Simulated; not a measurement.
# Data sheet: Nb₂O₅ (DFT)

Nb$_{2}$O$_{5}$:
```xyz
56
Lattice="14.3761 1.8998 0.0000 -14.3761 1.8998 0.0000 -10.1778 0.0000 14.4953" Properties=species:S:1:pos:R:3 pbc="T T T"
Nb     3.4679     1.8998    13.0232
Nb   -13.6457     1.8998     1.4721
Nb   -13.7071     1.8998    13.0373
Nb     3.5293     1.8998     1.4580
Nb   -17.5818     1.8998    13.0756
Nb     7.4040     1.8998     1.4197
Nb   -21.4016     1.8998    13.0801
Nb    11.2239     1.8998     1.4152
Nb     7.3870     1.8998     9.1200
Nb   -17.5647     1.8998     5.3753
Nb     3.5264     1.8998     9.1106
Nb   -13.7042     1.8998     5.3847
Nb   -13.6955     1.8998     9.1696
Nb     3.5177     1.8998     5.3257
Nb   -17.5964     1.8998     9.1789
Nb     7.4186     1.8998     5.3163
O    -11.4182     1.8998    13.2103
O      1.2405     1.8998     1.2850
O      1.2194     1.8998    13.4205
O    -11.3972     1.8998     1.0748
O     -3.0378     1.8998    13.6041
O     -7.1400     1.8998     0.8912
O     -7.0695     1.8998    13.6956
O     -3.1082     1.8998     0.7997
O     -7.1392     1.8998     9.3807
O     -3.0386     1.8998     5.1146
O    -11.3737     1.8998     9.2825
O      1.1959     1.8998     5.2128
O      1.2311     1.8998     9.3041
O    -11.4089     1.8998     5.1912
O     -3.0036     1.8998     9.3395
O     -7.1741     1.8998     5.1558
O    -15.4784     1.8998    13.2594
O      5.3006     1.8998     1.2359
O    -19.5102     1.8998    13.2377
O      9.3324     1.8998     1.2576
O    -23.5152     1.8998    13.6290
O     13.3374     1.8998     0.8663
O      3.5449     1.8998    11.2508
O    -13.7227     1.8998     3.2444
O    -13.5332     1.8998    11.2543
O      3.3554     1.8998     3.2410
O    -17.4601     1.8998    11.3097
O      7.2823     1.8998     3.1856
O    -21.6376     1.8998    11.3476
O     11.4598     1.8998     3.1476
O      5.3092     1.8998     9.1506
O    -15.4870     1.8998     5.3447
O    -15.4700     1.8998     9.2356
O      5.2923     1.8998     5.2597
O    -19.4730     1.8998     9.3942
O      9.2952     1.8998     5.1011
O      7.4160     1.8998     7.2412
O    -17.5937     1.8998     7.2541
O      3.3147     1.8998     7.2299
O    -13.4925     1.8998     7.2654
```

Space group C2/m (No. 12); conventional cell a = 28.752 Å, b = 3.800 Å, c = 17.712 Å, α = γ = 90.00°, β = 125.07°.

Method: plane-wave PAW r²SCAN. Geometry: relaxed at this level of theory. Other levels are named where they apply.

Cell and energy:

```
Quantity                                                        Value
-----------------------------------------------------  --------------
Volume per atom                                              14.14 Å³
Density                                                    4.46 g/cm³
Formation energy from the elements (no fitted shifts)  -2852 meV/atom
```

Electronic structure:

```
Quantity                                                                                                  Result
----------------------------------------  ----------------------------------------------------------------------
Band gap                                                                                      2.16 eV (indirect)
Valence-band maximum                      at V2 (k = 0.000, 0.500, 0.000 in fractions of the reciprocal vectors)
Conduction-band minimum                                                                                     at Γ
Smallest direct gap on the standard path                                                                 2.59 eV
Electron effective mass                                                    0.39, 0.91, 1.4 mₑ (principal values)
```

The workflow started from a Materials Project entry (that database holds measured and hypothetical structures alike); the Crystallography Open Database copy checked does not list it. COD files the formula under space group No. 3, 15, 139. Its standing as an ambient phase is unchecked. Symmetry was held in the r²SCAN relaxation; whether a distortion lowers the energy is not shown. No spin polarisation was allowed. The references are the lowest solids computed at this level, not always the standard phases (solids in place of the gases). Spin–orbit coupling is left out wherever it is not named.

Potentials: the earlier of the program's two PAW sets.
